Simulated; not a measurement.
AlN (rock salt, Fm-3m), a = 4.0706 Å, b = 4.0706 Å, c = 4.0706 Å, α = 90.00°, β = 90.00°, γ = 90.00°; the cell used has 2 atoms.

This is the PBE-relaxed structure.

Question: All from PBE in a plane-wave PAW code, unless another level is named. Predict the hole effective mass, band 3 of 3 at the edge.

Answer: 0.32 along [100], 0.25 along [110], 0.23 along [111] (mₑ).

Question: What about the band gap?

Answer: 4.44 eV (indirect).

Question: And the weight of the conduction-edge state by species (Voronoi cells)?

Answer: Al 70 %, N 30 %.

This is a known high-pressure phase of the composition, computed here at zero pressure and temperature. The PBE relaxation kept the symmetry of its start; whether a distortion lowers the energy is not shown.

Potentials: the later of the program's two PAW sets.
